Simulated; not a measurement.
MnAu2:
```
MnAu2
1.0
   -1.69280     1.69280     4.37909
    1.69280    -1.69280     4.37909
    1.69280     1.69280    -4.37909
Mn Au
1 2
Direct
  0.00000   0.00000   0.00000
  0.66035   0.66035   0.00000
  0.33965   0.33965   0.00000
```
The run started spin-polarised and ended ferromagnetic.

Relaxed with r²SCAN. Special points in fractions of this cell's reciprocal vectors: Γ (0.000, 0.000, 0.000); X (0.000, 0.000, 0.500); P (0.250, 0.250, 0.250); N (0.000, 0.500, 0.000); M (0.500, 0.500, -0.500); S (0.287, 0.713, -0.287); S0 (-0.287, 0.287, 0.287); R (-0.075, 0.075, 0.500); G (0.500, 0.500, -0.075).

Q: List the band energies nearest the Fermi level at these points for r²SCAN in a plane-wave PAW code.

A: In eV from the Fermi level; about four levels below and three above (degenerate sets whole), none deeper than 8.9 eV; points with the same levels are listed once.

```csv
k,below,above
Γ ↑,-3.24 -3.24 -3.15 -2.68 -2.37,2.12 2.51 9.39 9.39
X ↑,-2.84 -2.83 -1.92 -1.25,1.76 2.79 3.64
P ↑,-3.38 -3.38 -3.38 -2.83 -2.59,0.91 0.91 1.76
N ↑,-2.29 -1.91 -1.82 -0.30,4.28 10.79 11.57
M ↑,-2.41 -2.16 -2.16 -1.84,5.08 5.08 9.92
S ↑,-2.28 -2.21 -2.11 -1.72,7.35 8.49 10.24
R ↑,-2.88 -2.82 -1.93 -0.65,1.33 1.42 3.26
Γ ↓,-4.38 -4.38 -3.13 -0.47,1.55 1.55 1.74
X ↓,-3.15 -2.05 -1.14 -0.56,1.91 1.92 2.71
P ↓,-3.19 -2.02 -0.81 -0.81,1.58 2.78 2.78
N ↓,-2.93 -2.84 -2.34 -0.20,1.15 1.92 1.95
M ↓,-3.52 -3.38 -3.38 -2.50,1.60 2.27 2.27
S ↓,-2.87 -2.76 -2.59 -1.87,1.78 1.81 1.83
R ↓,-3.21 -2.16 -1.21 -0.66,1.92 1.94 3.02
```

Space group I4/mmm (MoSi2 or CaC2 type). The workflow started from a Materials Project entry (that database holds measured and hypothetical structures alike); the Crystallography Open Database files this formula in space group No. 139, but the cells were not matched. Its standing as an ambient phase is unchecked. The cell was relaxed with r²SCAN under the symmetry of its start; its stability against distortions is not shown here. The final state is ferromagnetic, the only order run, not a proven ground state. The cell computed holds one magnetic atom, so no antiferromagnetic order was within reach. Other orbital occupations within this spin state were not tried. For itinerant 3d metals, meta-GGAs of the SCAN family and hybrids are commonly reported to give too large moments. Spin–orbit coupling is left out wherever it is not named.

Potentials: the later of the program's two PAW sets.
